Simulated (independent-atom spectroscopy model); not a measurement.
**PH₆NO₂: microprobe k-ratios**

Material: PH₆NO₂, density 1.538 g/cm³ (from a DFT-relaxed cell). k-ratios are calculated against notional pure-element standards by Monte Carlo with 8000 tracks; absorption is included, secondary fluorescence is not, and H to Be give no line. Absorption of lines under 1 keV comes from tables that are poor there, so their k-ratios are uncertain by tens of per cent; lines near an edge of the matrix are ill-defined too.

Input settings:

```yaml
task: "epma"
elements: ["P", "H", "N", "O"]
counts: [1, 6, 1, 2]
density: 1.538   # g/cm^3
beam_energy: 20.0   # keV
take_off_angle: 40   # deg
```

Beam 20 keV at normal incidence, take-off angle 40°.

```
line  mass share (%)  k-ratio  k / mass fraction  escaping fraction  mean depth (nm)
P Kα            37.3    0.289               0.77               0.82             1900
N Kα            16.9   0.0391               0.23               0.10             2100
O Kα            38.5   0.0893               0.23               0.13             2100
```

Run: 0.61 s of CPU time on 1 thread of Intel(R) Xeon(R) Processor @ 2.60GHz (shared host), peak memory 0.87 GiB. The time includes the standards where they had not yet been cached.
